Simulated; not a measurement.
MgSe:
```yaml
crystal:
  lattice:
    - [4.17184, 0.00000, 0.00000]
    - [-2.08592, 3.61292, 0.00000]
    - [0.00000, 0.00000, 6.71487]
  atoms:
    - { symbol: Mg, position: [0.66667, 0.33333, 0.49778] }
    - { symbol: Mg, position: [0.33333, 0.66667, 0.99778] }
    - { symbol: Se, position: [0.66667, 0.33333, 0.87722] }
    - { symbol: Se, position: [0.33333, 0.66667, 0.37722] }
```

Relaxed with LDA.

### Question
Give the optical modes at the zone centre with their infrared and Raman activity from DFPT, plane-wave PAW LDA.

### Answer
Transverse frequencies, without the LO–TO term; a row sums one degenerate level.

```
ω (cm⁻¹)  degeneracy  IR ((D/Å)²/amu)  Raman (Å⁴/amu)  activity  symmetry
--------  ----------  ---------------  --------------  --------  --------
54                 2             0.00            0.18     Raman        E2
163                1             0.00               0    silent        B1
268                1             9.38              17  IR+Raman        A1
277                2             0.00             6.1     Raman        E2
281                2            17.15             6.0  IR+Raman        E1
296                1             0.00               0    silent        B1
```

### Question
How high does the top mode go among those that the LO–TO term moves?

### Answer
342 cm⁻¹ for q along x, 342 cm⁻¹ for q along y, 335 cm⁻¹ for q along z.

Space group P6_3mc (wurtzite). The workflow started from a Materials Project entry (that database holds measured and hypothetical structures alike); the Crystallography Open Database copy checked does not list it. COD files the formula under space group No. 225. Whether it is the stable phase at ambient conditions was not checked. The cell was relaxed with LDA under the symmetry of its start; its stability against distortions is not shown here.

Potentials: the earlier of the program's two PAW sets. The files were generated under PBE; for other functionals the program regenerates the frozen cores, and for LDA and PBEsol the local potential too.
